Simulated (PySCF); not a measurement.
# What different calculations give for C2H6Si (SMILES C[Si]C)

**Molecular properties.** Dipole moment: 1.26 D (CAM-B3LYP/def2-TZVPD, PySCF) [1]. Dipole moment: 1.40 D (HF/def2-TZVPD, PySCF) [2]. Dipole moment: 1.35 D (PBE/def2-TZVPD, PySCF) [1]. Highest occupied level: -7.27 eV (CAM-B3LYP/def2-TZVPD, PySCF) [1]. Highest occupied level: -8.29 eV (HF/def2-TZVPD, PySCF) [2]. Highest occupied level: -4.98 eV (PBE/def2-TZVPD, PySCF) [1]. Mean static polarisability: 61.1 bohr³ (CAM-B3LYP/def2-TZVPD, PySCF) [1]. Mean static polarisability: 59.0 bohr³ (HF/def2-TZVPD, PySCF) [2]. Mean static polarisability: 64.6 bohr³ (PBE/def2-TZVPD, PySCF) [1]. Orbital gap: 6.27 eV (CAM-B3LYP/def2-TZVPD, PySCF) [1]. Orbital gap: 9.35 eV (HF/def2-TZVPD, PySCF) [2]. Orbital gap: 2.01 eV (PBE/def2-TZVPD, PySCF) [1].

[1] gas phase, geometry TPSSh-D3(BJ)/def2-TZVP. [2] gas phase, geometry B3LYP-D3(BJ)/def2-TZVP.

Levels differ between rows, so values are not all on one footing.
